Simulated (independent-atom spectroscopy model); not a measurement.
## Microprobe k-ratios of Na₃MoO₃F₃

Material: Na₃MoO₃F₃, density 3.367 g/cm³ (from a cell in the Crystallography Open Database). k-ratios are calculated against notional pure-element standards by Monte Carlo with 8000 tracks; absorption is included, secondary fluorescence is not, and H to Be give no line. Absorption of lines under 1 keV comes from tables that are poor there, so their k-ratios are uncertain by tens of per cent; lines near an edge of the matrix are ill-defined too.

Beam 10 keV at normal incidence, take-off angle 40°.

```
 line  mass share (%)  k-ratio  k / mass fraction  escaping fraction  mean depth (nm)
Na Kα            25.6    0.185               0.72               0.63              280
Mo Lα            35.5    0.289               0.81               0.91              250
 O Kα            17.8    0.101               0.57               0.40              290
 F Kα            21.1    0.118               0.56               0.45              290
```

Run: 0.41 s of CPU time on 1 thread of Intel(R) Xeon(R) Processor @ 2.60GHz (shared host), peak memory 0.87 GiB. The time includes the standards where they had not yet been cached.
